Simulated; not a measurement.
BaTiO3:
```yaml
crystal:
  lattice:
    - [0.00000, 2.82906, -2.83947]
    - [0.00000, 2.82906, 2.83947]
    - [3.94977, 0.00000, 0.00000]
  atoms:
    - { symbol: Ba, position: [0.99625, 0.00375, 0.00000] }
    - { symbol: Ti, position: [0.48346, 0.51654, 0.50000] }
    - { symbol: O, position: [0.50971, 0.98135, 0.50000] }
    - { symbol: O, position: [0.01865, 0.49029, 0.50000] }
    - { symbol: O, position: [0.51204, 0.48796, 0.00000] }
```

Relaxed with PBEsol. Special points in fractions of this cell's reciprocal vectors: Γ (0.000, 0.000, 0.000); Y (-0.500, 0.500, 0.000); C0 (-0.498, 0.502, 0.000); Σ0 (0.498, 0.498, 0.000); Z (0.000, 0.000, 0.500); A0 (0.498, 0.498, 0.500); E0 (-0.498, 0.502, 0.500); T (-0.500, 0.500, 0.500); S (0.000, 0.500, 0.000); R (0.000, 0.500, 0.500).

Task: List the band energies nearest the valence-band maximum at these points for plane-wave PAW PBEsol.

Result: In eV from the valence-band maximum; about four levels below and three above (degenerate sets whole), none deeper than 8.9 eV; points with the same levels are listed once.

| k | below | above |
|---|---|---|
| Γ | -1.18 -0.41 -0.40 -0.31 | 2.15 2.35 2.41 |
| Y | -1.63 -0.88 -0.82 -0.19 | 3.82 3.86 4.17 |
| Z | -1.76 -1.62 -1.07 -0.94 | 2.52 3.76 3.91 |
| A0 | -2.33 -0.14 -0.02 0.00 | 4.40 4.43 4.52 |
| S | -1.90 -1.73 -0.87 -0.73 | 2.36 3.80 3.82 |
| R | -1.68 -0.89 -0.87 -0.05 | 3.86 3.87 4.23 |

Space group Amm2. This is a known low-temperature phase of the composition, computed here at zero pressure and temperature. The cell was relaxed with PBEsol under the symmetry of its start; whether a distortion lowers the energy is not shown. No spin polarisation was allowed. Spin–orbit coupling is left out wherever it is not named.

Potentials: the earlier of the program's two PAW sets. The files were generated under PBE; for other functionals the program regenerates the frozen cores, and for LDA and PBEsol the local potential too.
